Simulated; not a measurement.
## In3Co: computed property card

In$_{3}$Co:
Space group P4₂/mnm (No. 136); a = 6.807 Å, b = 6.807 Å, c = 7.077 Å, α = 90.00°, β = 90.00°, γ = 90.00°

```tsv
atom	site	symmetry	x	y	z
In	4c	2/m..	0.0000	0.5000	0.0000
In	8j	..m	0.3459	0.3459	0.2579
Co	4f	m.2m	0.1529	0.1529	0.0000
```

Space group P4_2/mnm (No. 136); conventional cell a = b = 6.8071 Å, c = 7.0770 Å, α = β = γ = 90.00°.

Method: r²SCAN in a plane-wave PAW code. The cell and atoms are relaxed at this level. Other levels are named where they apply.

Cell and energy:

| Property | Result |
|---|---|
| Volume per atom | 20.49 Å³ |
| Density | 8.17 g/cm³ |
| Formation energy from the elements (no fitted shifts) | -0.010 eV/atom |

Electronic structure:

| Property | Value |
|---|---|
| Electronic character | metallic (no gap) |
| Density of states at the Fermi level | 0.22 states/eV per atom (mean over ±0.08 eV) |

The workflow started from a Materials Project entry (that database holds measured and hypothetical structures alike); the Crystallography Open Database files this formula in space group No. 136, but the cells were not matched. Its standing as an ambient phase is unchecked. Symmetry was held in the r²SCAN relaxation; whether a distortion lowers the energy is not shown. No spin polarisation was allowed. Axis ratios of metals converge slowly with the k-mesh, so a and c are less sure than the volume. The references are the lowest solids computed at this level, not always the standard phases. Scalar-relativistic: spin–orbit coupling is off unless named, which matters more the heavier the elements.

Potentials: the earlier of the program's two PAW sets.
